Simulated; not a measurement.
The relaxed structure here is a generated cell of Y2Ge: the first start was made by placing the elements on the sites of a structure type, and the end was not matched to a known phase here, so it may be hypothetical.

A relaxed structure of Y2Ge. Space group P6/mmm (No. 191). Computed with r2SCAN (plane waves to 500 eV, PAW, scalar-relativistic).

```xyz
3
Lattice="5.0795 0.0000 0.0000 -2.5397 4.3989 0.0000 0.0000 0.0000 3.1376" Properties=species:S:1:pos:R:3 pbc="T T T"
Ge     0.0000     0.0000     1.5688
Y      0.0000     2.9326     0.0000
Y      2.5397     1.4663     0.0000
```

For Y2Ge, the volume per atom is 23.37 Å³ and the band gap comes out as no gap (metallic). The density of states at the Fermi level is about 1.2 states/eV/atom (0.05 eV Fermi–Dirac broadening, 11×11×15 k-mesh). The shortest distances is Y–Y 2.93 Å; Ge–Ge 3.14 Å; Ge–Y 3.33 Å and the k-mesh comes out as 11×11×15.

No spin polarisation in the result.

The run could not lose the symmetry of its start, so the end can be a saddle point.
